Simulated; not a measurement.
An input:

Input:
```yaml
crystal:
  lattice:
    - [3.58361, 2.069, 0.0]
    - [-3.58361, 2.069, 0.0]
    - [-2.38908, 0.0, 11.107]
  atoms:
    - { symbol: Se, position: [0.0, 0.0, 0.0] }
    - { symbol: Bi, position: [0.608835, 0.391165, 0.826506] }
    - { symbol: Bi, position: [0.391165, 0.608835, 0.173494] }
    - { symbol: Se, position: [0.228805, 0.771195, 0.686414] }
    - { symbol: Se, position: [0.771195, 0.228805, 0.313586] }
    - { symbol: Ag, position: [0.517544, 0.482456, 0.5] }
kpoints:
  mp_grid: { grid: [7, 7, 3] }
basis: { xc_grid: 2 }
hamiltonian:
  xc: pbesol
  pseudopotentials: { paw: { folder: ./paw }, kind: paw }
scf:
  occupations: { method: gaussian, width: 0.05 }
relax:
  f_tol: 0.02
  max_steps: 150
  cell: {}
output: { eigenvalues: true }
```

How many symmetry operations and irreducible k-points will the run report?

2 operations, 44 of 147 k-points.

With a cutoff of 420 eV, how many plane waves at Γ?

3187.

It took roughly 5 core-minutes on shared server cores.

Space group Cm. The start of the workflow was typed in or built on a structure type; neither database checked (COD, Materials Project) lists it. Whether it is the stable phase at ambient conditions was not checked. The relaxed cell lies within 0.08 Å of space group R-3m, so the lower symmetry may be a remainder of the relaxation. The cell was relaxed with PBEsol under the symmetry of its start; whether a distortion lowers the energy is not shown. No spin polarisation was allowed. Spin–orbit coupling is left out wherever it is not named.

Potentials: the earlier of the program's two PAW sets. The files were generated under PBE; for other functionals the program regenerates the frozen cores, and for LDA and PBEsol the local potential too.

The program is a plane-wave DFT code.
